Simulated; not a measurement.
Sb2Se3 under strain — ¹²³Sb NMR of the central transition

Cell: a structure deposited in the COD, relaxed with PBE at fixed cell and then changed (x and y compressed by 1 %).

```
Sb Se
1.0
    11.65230    0.00000    0.00000
     0.00000    3.92238    0.00000
     0.00000    0.00000   11.62000
Sb Se
8 12
Cartesian
  0.2980 0.9806 3.8154
  11.3543 2.9418 7.8046
  5.5282 2.9418 9.6254
  6.1241 0.9806 1.9946
  1.7336 2.9418 0.4538
  9.9187 0.9806 11.1662
  4.0925 0.9806 6.2638
  7.5598 2.9418 5.3562
  0.6453 0.9806 10.0971
  11.0070 2.9418 1.5229
  5.1808 2.9418 4.2871
  6.4715 0.9806 7.3329
  1.5020 2.9418 5.1999
  10.1503 0.9806 6.4201
  4.3241 0.9806 11.0099
  7.3282 2.9418 0.6101
  2.5071 0.9806 2.2746
  9.1452 2.9418 9.3454
  3.3190 2.9418 8.0846
  8.3333 0.9806 3.5354
```

Sites (sets of like atoms) are named by element and the number of their first atom in this list.

Method: Kohn–Sham DFT, PBE, plane waves and PAW, scalar-relativistic, 420 eV cutoff, Γ-centred 3×7×3 k-points, Fermi–Dirac smearing 0.02 eV.

¹²³Sb has I = 7/2 and Q = -692.0 mb (Pyykkö 2018); at 28.2 T its Larmor frequency is ν₀ = 156.6 MHz (from the bare nuclear moment; shielding lowers the observed one by a per cent or two). Only the quadrupole interaction is simulated: positions count from each site's isotropic chemical shift, and shift anisotropy, dipolar and J coupling are left out.

(1) Give C_Q, η, the quadrupolar product P_Q = |C_Q|(1 + η²/3)^½, the second-order isotropic shift and the breadth of the pattern (static powder) for each Sb site.

Results:

(1) 

```json
{"site": "Sb1", "first shell": "3 Se at 2.69 Å; also 3 Se at 3.16–3.17 Å", "C_Q (MHz)": "182", "η": "0.51", "P_Q (MHz)": "190", "δ_QIS (ppm)": "-3759", "breadth (kHz)": "4116"}
{"site": "Sb5", "first shell": "3 Se at 2.61–2.79 Å; also 4 Se at 2.99–3.42 Å", "C_Q (MHz)": "240", "η": "0.02", "P_Q (MHz)": "240", "δ_QIS (ppm)": "-5983", "breadth (kHz)": "4982"}
```

δ_QIS = −(ν_Q²/30ν₀²)[I(I+1) − 3/4](1 + η²/3) × 10⁶ ppm with ν_Q = 3|C_Q|/[2I(2I−1)]; it falls as 1/B₀² in ppm, and the breadth as 1/B₀ in kHz.

At Sb1 V_zz stands upright on the plane through its three neighbours (within 10°).

Without spin–orbit coupling (the program notes it for Sb) the gradients can shift by some per cent, and by up to a factor of two, as the program warns. With these PAW files V_zz is typically within 2 to 3 % of all-electron values, but misses above 10 % occur on Sb.

Timing: the run behind this (20 atoms in its input) took 3 min of wall time on 2 threads of Arm Neoverse N1, with a peak memory of 1.9 GiB. Launch command: `dft run input.yaml --threads 2 --pin off --max-ram 5120MiB --backend cpu --events-out ev --progress --plain --runs-dir out`. The host was shared with other jobs. The program was a development build.
